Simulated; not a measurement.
A generated cell, not matched to a known phase here, of Al3GaAs2: P3m1 (No. 156), hP6; a = b = 3.9122 Å, c = 10.6188 Å, α = β = 90.00°, γ = 120.00°; As 1b (0.333, 0.667, 0.742); As 1c (0.667, 0.333, 0.428); Ga 1a (0.000, 0.000, 0.107); Al 1b (0.333, 0.667, 0.971); Al 1c (0.667, 0.333, 0.658); Al 1a (0.000, 0.000, 0.344). Computed with PBEsol (plane waves to 420 eV, PAW, scalar-relativistic). Element references, the lowest calculated here: As (R-3m), Al (Fm-3m), Ga (Cmce).

### Question
Give the formation energy of this P3m1 form of Al3GaAs2 from the elements at the level PBEsol.

### Answer
-0.11 eV/atom.

A lower structure of this composition may exist.

Static energies, no anion corrections, no zero-point energy. Values are rounded to 0.01 eV/atom. Not shown to be the ambient phase of their composition (a lower form may be missing, and a cell relaxed within its start's symmetry can be a saddle point): Al3GaAs2 (P3m1). The compounds carry no spin polarisation.
